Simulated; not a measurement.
Total density of states per atom from plane-wave PAW PBEsol, in 0.25 eV bins, energy from the Fermi level:

```
E (eV) | states/eV/atom
    -7.85 | # 0.02
    -7.60 | ############### 0.37
    -7.35 | ############## 0.34
    -7.10 | ############### 0.37
    -6.85 | #################### 0.49
    -6.60 | ############ 0.29
    -6.35 | ###### 0.16
    -6.10 | ###### 0.14
    -5.85 | ################ 0.39
    -5.60 | ##################### 0.53
    -5.35 | ################ 0.41
    -5.10 | ######## 0.20
    -4.85 | ######## 0.21
    -4.60 | ########## 0.24
    -4.35 | ########## 0.25
    -4.10 | ############## 0.35
    -3.85 | ############## 0.36
    -3.60 | ################## 0.44
    -3.35 | ####################### 0.57
    -3.10 | ###################### 0.55
    -2.85 | ################### 0.47
    -2.60 | ########################## 0.63
    -2.35 | ###################### 0.55
    -2.10 | ########################## 0.65
    -1.85 | ########################## 0.66
    -1.60 | ############################ 0.68
    -1.35 | ############################ 0.71
    -1.10 | ###################### 0.55
    -0.85 | ########### 0.26
    -0.60 | ##### 0.12
    -0.35 | ## 0.05
    -0.10 | # 0.01
     0.15 | # 0.02
     0.40 | ## 0.06
     0.65 | ######## 0.19
     0.90 | ################# 0.42
     1.15 | ################### 0.47
     1.40 | ############## 0.34
     1.65 | #################### 0.48
     1.90 | ####################### 0.58
     2.15 | ########################### 0.68
     2.40 | ##################### 0.53
     2.65 | ####################### 0.57
     2.90 | ############################## 0.74
     3.15 | ###################### 0.54
     3.40 | ####################### 0.58
     3.65 | ################# 0.43
     3.90 | ############## 0.34
     4.15 | ######################## 0.60
     4.40 | ##################### 0.53
     4.65 | ###################### 0.54
```

Pick the material that matches.
A. GaAs, P6_222 (Ga on 3d, As on 3c)
B. Ga2O3, C2/m (Pearson symbol mS20)
C. TiAs, CsCl type
D. Ga, P2_1/m (Ga on 2e)

A, GaAs, P6_222 (Ga on 3d, As on 3c). Within 0.5 eV of the Fermi level: As 4p 44 %, Ga 4p 25 %, Ga 4s 19 %, As 4s 9 %. Projections are on Löwdin-orthogonalised atomic valence shells; empty p or d shells of many metals are not among them.

The start of the workflow was typed in or built on a structure type; neither database checked (COD, Materials Project) lists it. It is not the phase usual at ambient conditions (space group No. 216). The PBEsol relaxation kept the symmetry of its start; whether a distortion lowers the energy is not shown. Spin–orbit coupling is left out wherever it is not named.

Potentials: the earlier of the program's two PAW sets. The files were generated under PBE; for other functionals the program regenerates the frozen cores, and for LDA and PBEsol the local potential too.
